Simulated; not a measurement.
YN (rock salt, Fm-3m) at seven volumes, plane-wave PAW HSE06, scaled uniformly. One row is withheld.

```
V (Å³/atom)  P (GPa)
-----------  -------
13.235         19.79
13.672         12.14
14.108          5.60
14.544          0.00
14.981         -4.79
15.417         -8.88
15.853             ?
```

Q: Fit the shown pressures and predict the withheld one.

A: P = (3/2)B₀(x^(7/2) − x^(5/2))[1 + (3/4)(B′ − 4)(x − 1)] with x = (V₀/V)^(2/3). Least squares on the six rows gives V₀ = 14.545 Å³/atom, B₀ = 172 GPa, B′ = 4.17. At V = 15.853, x = 0.9442 and P = -12.38 GPa. The run itself gave -12.39 GPa.

The HSE06 relaxation kept the symmetry of its start. The run is not spin-polarised.

Potentials: the later of the program's two PAW sets.
